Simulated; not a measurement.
PbI₂ (CdI2 type, P-3m1), DFT-r²SCAN+D4 with PAW potentials. The conduction-band minimum lies at A, with 1 equivalent valley. Second derivatives d²E/dk² of the lowest band at one valley (eV·Å²), along Cartesian directions:

| direction | d²E/dk² |
|---|---|
| [100] | 29.99 |
| [010] | 29.99 |
| [001] | 5.281 |
| [110] | 29.99 |
| [101] | 17.64 |
| [011] | 17.63 |

**Question.** Find the principal effective masses, the density-of-states mass and the conductivity mass.

**Answer.** Off-diagonal terms follow from H_xy = H[110] − (H_xx + H_yy)/2, and m*/mₑ = 7.620 eV·Å² over each eigenvalue: 0.25, 0.25, 1.4. One valley's DOS mass (m₁m₂m₃)^(1/3) = 0.45, conductivity mass 3/(Σ 1/mᵢ) = 0.35 mₑ.

**Question.** What effective density of states Nc follows at 300 K for parabolic valleys?

**Answer.** Nc = 2.509e19 × 1 × (0.45)^(3/2) ≈ 7.6e18 cm⁻³.

**Question.** With the computed static dielectric constant 17.3 (mean of the diagonal), estimate a hydrogenic donor's binding energy and radius.

**Answer.** E = 13.606 eV × 0.35/17.3² ≈ 16 meV; a = 0.529 Å × ε/m* ≈ 26 Å. Semilocal masses tend to be too small where the gap is.

Symmetry was held in the r²SCAN+D4 relaxation; of distortions, only those at the zone centre were tested. Scalar-relativistic: spin–orbit coupling is off unless named, which matters more the heavier the elements.

Potentials: the later of the program's two PAW sets.
